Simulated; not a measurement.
Theory: DFT PBE, scalar-relativistic, plane waves, PAW. Cutoff 420 eV, Γ-centred meshes of about 0.25 Å⁻¹ or finer for metals and 0.3 Å⁻¹ for insulators (2π included), Gaussian smearing. No spin polarisation.

A search for SiB2 relaxed 26 candidates briefly (structure types from databases with the species swapped, cells proposed by chemical analogy and random cells on Wyckoff sites, of up to 15 atoms) and refined the best few, then tested the leader with random kicks.

Formation energies are uncorrected and refer to the elements' standard structures at the same level.

Task: What is the best cell found for SiB2?

Result: Space group Cm (No. 8), monoclinic, a = 10.720 Å, b = 6.862 Å, c = 5.139 Å, β = 118.2°. Si on a site of symmetry m is surrounded by 1 B at 2.01 Å, 2 B at 2.15 Å and 1 Si at 2.30 Å; Si on a second site of symmetry m has 3 B at 2.01–2.07 Å and 1 B at 2.21 Å; around Si on a third site of symmetry m lie 2 B at 1.96–2.07 Å, 1 Si at 2.30 Å and 2 B at 2.30 Å; Si on a site of symmetry 1 is surrounded by 4 B at 1.95–2.13 Å; B on a site of symmetry m is surrounded by 2 B at 1.72 Å, 2 B at 1.88 Å and 2 Si at 1.96–2.01 Å; 6 more sites not described. It came from a cell proposed by chemical analogy (R3m), after a further fall when its atoms were moved at random. Its energy over the elements is +0.37 eV/atom, and it has no gap on the mesh. Its phonons weren't computed. With its atoms moved at random it came back. 1 other screened cell within 0.15 eV/atom of the leader went unrefined.

```
CELL_PARAMETERS angstrom
5.35986 -3.43116 0.00000
5.35986 3.43116 0.00000
-2.42501 0.00000 4.53035
ATOMIC_POSITIONS crystal
Si 0.68477 0.68477 0.11955
Si 0.36956 0.36956 0.05320
Si 0.74339 0.74339 0.61133
Si 0.24415 0.75564 0.64127
Si 0.75564 0.24415 0.64127
B 0.85203 0.85203 0.04377
B 0.88443 0.31176 0.09194
B 0.31176 0.88443 0.09194
B 0.17417 0.17417 0.01364
B 0.67186 0.13060 0.91531
B 0.13060 0.67186 0.91531
B 0.53375 0.53375 0.52154
B 0.87540 0.12813 0.27800
B 0.12813 0.87540 0.27800
B 0.14200 0.14200 0.29117
```

It is the lowest found for this formula, but the separate elements lie lower; larger cells weren't tried. The runs of the search kept here took about 250 CPU minutes on Intel(R) Xeon(R) Processor @ 2.50GHz (Skylake/Cascade Lake), a shared host. Some candidate types were left out of the draw beforehand, so a known form may be missing.
